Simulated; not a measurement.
CoPtO2:
```xyz
4
Lattice="1.4106 0.8144 5.9343 -1.4106 0.8144 5.9343 0.0000 -1.6288 5.9343" Properties=species:S:1:pos:R:3 pbc="T T T"
Co     0.0000     0.0000     8.9015
Pt     0.0000     0.0000     0.0000
O      0.0000     0.0000     1.9999
O      0.0000     0.0000    15.8031
```

Relaxed with r²SCAN. Special points in fractions of this cell's reciprocal vectors: Γ (0.000, 0.000, 0.000); T (0.500, 0.500, 0.500); H2 (0.821, 0.179, 0.500); H0 (0.500, -0.179, 0.179); L (0.500, 0.000, 0.000); S0 (0.340, -0.340, 0.000); S2 (0.660, 0.000, 0.340); F (0.500, 0.000, 0.500).

### Question
List the band energies nearest the Fermi level at these points for plane-wave PAW r²SCAN with spin–orbit coupling.

### Answer
In eV from the Fermi level; about four levels below and three above (degenerate sets whole), none deeper than 8.9 eV; points with the same levels are listed once.

```
k                     below                above
--  -----------------------  -------------------
Γ   -2.06 -2.06 -1.62 -1.62  1.83 1.83 1.90 1.90
T   -1.41 -1.41 -0.80 -0.80  1.47 1.47 1.49 1.49
H2  -1.95 -1.95 -1.71 -1.71  0.44 0.44 1.15 1.15
L   -1.81 -1.81 -0.22 -0.22  1.08 1.08 1.37 1.37
S0  -1.97 -1.97 -1.68 -1.68  0.42 0.42 1.17 1.17
F   -1.79 -1.79 -0.24 -0.24  0.28 0.28 1.78 1.78
```

Space group R-3m. The cell was relaxed with r²SCAN under the symmetry of its start. No spin polarisation was allowed. No Hubbard U is applied. This is the delafossite PtCoO2, with low-spin Co(III), which is a metal in experiment too.

Potentials: the later of the program's two PAW sets.
